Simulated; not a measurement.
LaSi₂ in space group I4_1/amd (No. 141; La on 4b, Si on 8e) is relaxed with plane-wave PAW PBE. What lattice parameters of the conventional cell result?

a = 4.342 Å, c = 13.853 Å.

Give the free coordinates with the occupied sites.

In one choice of origin and axes:

```
atom  site  symmetry       x       y       z
----  ----  --------  ------  ------  ------
La      4b      -4m2  0.0000  0.0000  0.5000
Si      8e      2mm.  0.0000  0.0000  0.0850
```

Is it a metal or does it have a gap at this level?

No gap at this level.

The workflow started from a Materials Project entry (that database holds measured and hypothetical structures alike); the Crystallography Open Database files this formula in space group No. 141, but the cells were not matched. Its standing as an ambient phase is unchecked. The PBE relaxation kept the symmetry of its start; whether a distortion lowers the energy is not shown. Spin–orbit coupling is left out wherever it is not named.

Potentials: the later of the program's two PAW sets.
